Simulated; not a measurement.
A run. Input:

Input:
```yaml
crystal:
  lattice:
    - [3.472629457, 0.0, 0.0]
    - [0.0, 4.1256227938, 0.0]
    - [0.0, 0.0, 5.8951483549]
  atoms:
    - { symbol: Ca, position: [0.0, 0.1444224837, 0.7022782353] }
    - { symbol: Ca, position: [0.0, 0.8555775163, 0.2022782353] }
    - { symbol: F, position: [0.5, 0.0898252379, 0.9797748891] }
    - { symbol: F, position: [0.5, 0.9101747621, 0.4797748891] }
    - { symbol: F, position: [0.0, 0.6329209465, 0.8509468755] }
    - { symbol: F, position: [0.0, 0.3670790535, 0.3509468755] }
kpoints:
  mp_grid: { grid: [8, 7, 5] }
hamiltonian:
  xc: r2scan
  pseudopotentials: { kind: paw }
scf:
  occupations: { method: gaussian, width: 0.01 }
relax:
  f_tol: 0.002
  max_steps: 60
  cell: { stress_tol: 0.015 }
output: { eigenvalues: true }
```

Output (shortened):

```
Pseudopotential: Ca, paw, valence charge 10
Pseudopotential: F, paw, valence charge 7
Functional definition: r2SCAN
Crystal: 6 atoms, lattice volume = 84.458 Å³
Basis set: ecut = 500 eV, 2175 PW (Γ), exchange–correlation on 108×128×180 points (64 copies of the dense FFT grid, shifted against one another)
Bands: 30, of which v1, the nominal top of the filled ones, is band 24 counted from 1 (23 counted from 0)
Symmetry: 4 space group operations
Space group: Pmc21 (ITA 26), of the structure as read, at distance tolerance 4.4e-5 Å
k-points: 60 of 280 (time reversal used)
SCF iter   1: F=—  HF=-6894.887116 eV  |F-HF|=—  |Δ(HF+E_count)|=         —  Δρ=1.02e-2  dr2=8.58e-2  dr2_τ=1.38e-1  ethr=1.77e-3  ⟨swp⟩=9.1  Hψ=9851  notcnv=0  defer=1
preconditioner: auto → Resta (q_TF=auto, 2.483 Å⁻¹)
SCF iter   2: F=—  HF=-6895.026906 eV  |F-HF|=—  |Δ(HF+E_count)|=   1.40e-1  Δρ=4.42e-3  dr2=7.02e-3  dr2_τ=1.87e-3  ethr=1.79e-4  ⟨swp⟩=2.8  Hψ=3941  notcnv=0  defer=106
SCF iter   3: F=—  HF=-6895.025978 eV  |F-HF|=—  |Δ(HF+E_count)|=   9.28e-4  Δρ=1.74e-3  dr2=1.69e-3  dr2_τ=1.94e-4  ethr=1.46e-5  ⟨swp⟩=3.5  Hψ=3424  notcnv=0  defer=106
SCF iter   4: F=—  HF=-6895.025553 eV  |F-HF|=—  |Δ(HF+E_count)|=   4.25e-4  Δρ=3.08e-4  dr2=4.53e-5  dr2_τ=9.15e-6  ethr=3.53e-6  ⟨swp⟩=2.6  Hψ=3041  notcnv=0  defer=106
SCF iter   5: F=—  HF=-6895.025569 eV  |F-HF|=—  |Δ(HF+E_count)|=   1.67e-5  Δρ=1.03e-4  dr2=5.50e-6  dr2_τ=6.74e-7  ethr=9.43e-8  ⟨swp⟩=2.8  Hψ=3028  notcnv=0  defer=106
SCF iter   6: F=—  HF=-6895.025569 eV  |F-HF|=—  |Δ(HF+E_count)|=   8.46e-8  Δρ=3.48e-5  dr2=7.36e-7  dr2_τ=9.38e-8  ethr=1.14e-8  ⟨swp⟩=2.0  Hψ=3014  notcnv=0  defer=106
SCF iter   7: F=-6895.025569 eV  HF=-6895.025569 eV  |F-HF|=3.38e-8  |Δ(HF+E_count)|=   2.16e-7  Δρ=6.67e-6  dr2=3.68e-8  dr2_τ=3.37e-9  ethr=2.08e-10  ⟨swp⟩=9.2  Hψ=8570  notcnv=0
SCF 1 converged in 7 iterations: F = -6895.025569 eV  dr2 = 3.68e-8
relax step   1: F+E_penalty+E_count = -6895.02556948 eV  Δ(F+E_penalty+E_count) = +0.000e0 eV  max|allowed force component| = 1.141e-3 eV/Å  Δτ_max = 0.0000 Å  P = +0.002 GPa  Ω = 84.458 Å³  (7 SCF iters, dr2 threshold 1.00e-7 eV, accepted)
Crystal: 6 atoms, lattice volume = 84.458 Å³
iter 1 solved again at ethr=1.59e-7 eV; its pass at ethr=3.10e-3 eV (dr2=7.64e-5 eV) is discarded
SCF iter   1: F=—  HF=-6895.025571 eV  |F-HF|=—  |Δ(HF+E_count)|=         —  Δρ=6.70e-6  dr2=3.71e-8  dr2_τ=3.20e-9  ethr=1.59e-7  ⟨swp⟩=3.3  Hψ=14919  notcnv=0
preconditioner: auto → Resta (q_TF=auto, 2.483 Å⁻¹)
SCF iter   2: F=—  HF=-6895.025569 eV  |F-HF|=—  |Δ(HF+E_count)|=   1.67e-6  Δρ=4.01e-6  dr2=1.46e-8  dr2_τ=1.09e-9  ethr=7.74e-11  ⟨swp⟩=2.2  Hψ=3285  notcnv=0
SCF iter   3: F=—  HF=-6895.025569 eV  |F-HF|=—  |Δ(HF+E_count)|=   1.40e-8  Δρ=2.36e-6  dr2=3.37e-9  dr2_τ=3.56e-10  ethr=3.04e-11  ⟨swp⟩=2.1  Hψ=2521  notcnv=0
SCF iter   4: F=—  HF=-6895.025569 eV  |F-HF|=—  |Δ(HF+E_count)|=  1.97e-10  Δρ=4.28e-7  dr2=6.59e-11  dr2_τ=2.06e-11  ethr=7.03e-12  ⟨swp⟩=2.0  Hψ=2933  notcnv=0
SCF iter   5: F=-6895.025569 eV  HF=-6895.025569 eV  |F-HF|=1.82e-12  |Δ(HF+E_count)|=  1.36e-11  Δρ=9.72e-8  dr2=4.60e-12  dr2_τ=3.41e-12  ethr=1.00e-12  ⟨swp⟩=4.0  Hψ=8160  notcnv=0
SCF 2 converged in 5 iterations: F = -6895.025569 eV  dr2 = 4.60e-12
relax step   2: F+E_penalty+E_count = -6895.02556949 eV  Δ(F+E_penalty+E_count) = -6.446e-9 eV  max|allowed force component| = 1.069e-3 eV/Å  Δτ_max = 0.0000 Å  P = +0.002 GPa  Ω = 84.458 Å³  stress off target by 3.30e-3 GPa  SCF on the basis re-selected at …
basis re-selected at this cell: Δ(F+E_penalty+E_count) = -6.446e-9 eV, ΔP = +0.000 GPa vs the last step
the relaxation is at rest under the 4 symmetry operations that the run kept from its start: a minimum is not shown …
SCF converged after 5 iterations
Stability not checked: this state was not tested for a lower state beside it, because too few of the mixer's solves of this state at the end of the SCF gave a …
Free energy (F): -6895.025569 eV
Harris-Foulkes:  -6895.025569 eV  (|F-HF|=1.82e-12)
Internal energy: -6895.025569 eV  (E = F + TS)
E sigma→0 (E₀):  -6895.025569 eV
Fermi energy:    6.109303 eV
--- Per-component energies (eV) ---
  E_band       = -442.828668
  E_kinetic    = 1393.417948
  E_local      = -3710.162134  (includes V_loc(G=0)·N_el)
  E_nonlocal   = 416.939889
  E_hartree    = 1328.859289
  E_xc         = -594.529606
  E_vxc        = -858.738426  (∫ρ·V_xc dr)
  E_paw        = -2539.749427  (= ΣΔE_a)
  E_vpaw       = -400.140870  (= ΣTr[D̂ρ^β])
  E_aug_tail   = 0.004189  (compensation charges beyond the density's cutoff)
  E_vtau       = 58.132115  (kinetic-family band-sum trace: ∫τ·v_τ [+ j·A + Jᵃ·Aᵃ] dr)
  E_ewald      = -3189.238820
  E_core_change = -0.566897  (= ΣΔE_core)
  E_smearing   =  0.000000  (= −TS)
  E_closure    =  0.000000  (closes the sum)
  Σ components = -6895.025569   (vs F -6895.025569, Δ=0.00e0)
  [band-id]    e_kinetic+e_local+e_nonlocal+2·e_hartree+e_vxc+e_vpaw+e_augmentation_tail+e_vtau = -442.828713   (vs E_band -442.828668, Δ=-4.48e-5)
--- Forces (eV/Å), atoms counted from 1 ---
  atom   1  Ca     0.00000000    -0.00106861    -0.00037101
  atom   2  Ca     0.00000000     0.00106861    -0.00037101
  atom   3  F      0.00000000     0.00062055     0.00006026
  atom   4  F      0.00000000    -0.00062055     0.00006026
  atom   5  F      0.00000000     0.00021215     0.00031885
  atom   6  F      0.00000000    -0.00021215     0.00031885
  max |Σ_I F_I| component: 1.62e-5 eV/Å
--- Stress (GPa, compression-positive) ---
        0.000179       0.000000       0.000000
        0.000000       0.003296       0.000000
        0.000000       0.000000       0.001902
  P = ⅓ Tr σ = 0.0018 GPa (0.018 kbar)
--- Band table (eV; the first three rows and the last of 60) ---
  k-point 0: bands = ["-35.2621", "-35.1820", "-19.0650", "-18.6733", "-18.2028", "-18.1731", "-15.3666", "-15.3167", "-15.2822", "-15.2669", "-15.1635", "-14.8456", "0.0858", "0.3741", "0.4516", "0.5404", "0.9191", "1.0897", "1.3116", "1.8232", "2.1329", …
  k-point 1: bands = ["-35.2545", "-35.1897", "-19.0295", "-18.7125", "-18.2005", "-18.1760", "-15.3572", "-15.3130", "-15.2849", "-15.2765", "-15.1316", "-14.8748", "0.2001", "0.4351", "0.4675", "0.5749", "0.8811", "1.0652", "1.1989", "1.6685", "2.1506", …
  k-point 2: bands = ["-35.2346", "-35.2098", "-18.9347", "-18.8135", "-18.1934", "-18.1837", "-15.3325", "-15.3036", "-15.3017", "-15.2927", "-15.0500", "-14.9521", "0.4492", "0.5021", "0.5990", "0.6669", "0.7838", "0.9209", "1.0830", "1.3248", "2.1661", …
  k-point 59: bands = ["-35.1985", "-35.1802", "-18.7701", "-18.7036", "-18.6254", "-18.6247", "-15.4439", "-15.3372", "-15.2826", "-15.1677", "-14.8450", "-14.7206", "-0.0066", "0.2249", "0.2938", "0.4182", "0.9288", "1.1220", "1.2955", "1.4201", "1.6588", …
--- Relaxed structure (1 steps of the walk, 1 accepted, 1 SCFs on fresh bases) ---
  F+E_penalty+E_count = -6895.02556949 eV   max|allowed force component| = 1.069e-3 eV/Å   (the final SCF, on the basis selected at the relaxed cell)
  cell:  # Å, volume = 84.4584 Å³
    - [3.472629457, 0.0, 0.0]
    - [0.0, 4.1256227938, 0.0]
    - [0.0, 0.0, 5.8951483549]
  atoms:
    - { symbol: Ca, position: [0.0, 0.14442248370000002, 0.7022782353] }
    - { symbol: Ca, position: [0.0, 0.8555775163, 0.20227823529999997] }
    - { symbol: F, position: [0.5, 0.0898252379, 0.9797748890999999] }
    - { symbol: F, position: [0.5, 0.9101747621000001, 0.47977488909999993] }
    - { symbol: F, position: [0.0, 0.6329209465, 0.8509468754999999] }
    - { symbol: F, position: [0.0, 0.3670790535, 0.3509468755] }
```

Cost: about 50 core-seconds (a rough figure) on shared cores.

Space group Pmc2_1. The workflow started from a Materials Project entry (that database holds measured and hypothetical structures alike); the Crystallography Open Database copy checked does not list it. It is not the phase usual at ambient conditions (space group No. 225). Symmetry was held in the r²SCAN relaxation; its stability against distortions is not shown here.

Potentials: the later of the program's two PAW sets.

The program is a plane-wave DFT code.
